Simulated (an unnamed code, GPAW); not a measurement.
This is a calculation of Ti2O for the unnamed code. Atoms were shifted at random by some hundredths of an Å from the given cell, which wasn't relaxed again for these runs.

Contents of input.yaml:

```yaml
crystal:
  lattice:
    - [2.9194, 0.0, 0.0]
    - [-1.4597, 2.5282745638, 0.0]
    - [0.0, 0.0, 4.713]
  atoms:
    - { symbol: Ti, position: [0.342091, 0.661709, 0.729145] }
    - { symbol: Ti, position: [0.67207, 0.343245, 0.283704] }
    - { symbol: O, position: [0.012658, 0.011272, 0.001225] }
hamiltonian:
  xc: pbesol
  pseudopotentials: { kind: paw }
kpoints:
  mp_grid: { grid: [10, 10, 6] }
scf:
  occupations: { method: fermi_dirac, width: 0.05 }
output:
  forces: true
  stress: true
  eigenvalues: true
  write_density: true
  write_potential: true
  elf: true
  volumetric_format: npy
```

Potentials or basis: unnamed-code PAW.

Run with:

```console
$ dft run input.yaml --threads 1 --pin off --max-ram 3584MiB --backend cpu --events-out ev --progress --plain --runs-dir out
```

Task: Translate it to GPAW 26.7.0 (ASE script). Potentials or basis there: PAW data sets generated for this functional, cutoff 800 eV.

Result: As run (cutoffs and basis follow the program's own potentials, and thresholds, step limits or extra output files can differ):

The input run.py:

```python
from ase import Atoms
from ase.dft.bandgap import bandgap
from ase.io import write
from ase.units import GPa
from gpaw import GPAW, PW, setup_paths

setup_paths.insert(0, '.')

atoms = Atoms(['Ti', 'Ti', 'O'],
              cell=[[2.9194, 0.0, 0.0],
                    [-1.4597, 2.5282745638, 0.0],
                    [0.0, 0.0, 4.713]],
              scaled_positions=[[0.342091, 0.661709, 0.729145],
                                [0.67207, 0.343245, 0.283704],
                                [0.012658, 0.011272, 0.001225]],
              pbc=True)

calc = GPAW(mode=PW(800),
            xc='PBEsol',
            kpts={'size': (10, 10, 6), 'gamma': True},
            occupations={'name': 'fermi-dirac', 'width': 0.05},
            nbands=29,
            convergence={'density': 1e-05, 'energy': 1e-05},
            maxiter=150,
            txt='gpaw.txt')
atoms.calc = calc
energy = atoms.get_potential_energy()
forces = atoms.get_forces()
stress = atoms.get_stress()
calc.write('gs.gpw')
write('result.traj', atoms)
print(f'Energy: {energy:.6f} eV')
print('Forces (eV/A):')
print(forces.round(4))
print('Stress (GPa):', (stress / GPa).round(3))
print('Fermi level:', round(calc.get_fermi_level(), 4), 'eV')
print(f'Gap: {bandgap(calc)[0]:.4f} eV, direct: {bandgap(calc, direct=True)[0]:.4f} eV')
```

Potentials or basis: PAW data sets generated in the run's folder for this functional, pw.

Command:

```sh
$ gpaw-setup -f PBEsol O Ti
$ OMP_NUM_THREADS=1 python run.py
```

Both were run:

|  | unnamed code | GPAW |
| --- | --- | --- |
| Pressure | 4.6 GPa | 5.4 GPa |
| Largest force | 1.335 eV/Å | 1.281 eV/Å |
| Energy over the undisturbed cell | -2.6 meV/atom | -2.2 meV/atom |

The unnamed code's pressure holds a Pulay term of +0.37 GPa for its cutoff of 420 eV, which the other run lacks.

The unnamed code's potentials were made for PBE.

Where the unnamed code's input types no cutoff or centring, it takes its own default and a Γ-centred mesh.

The undisturbed cell isn't at this level's minimum, so the move can lower the energy.

Pressure is positive in compression.

Wall time with 3 atoms in the input: PBEsol single point in the unnamed code, 14 s on one thread of Intel Xeon at 2.3 GHz. The hosts were shared, and the unnamed code was a development build.
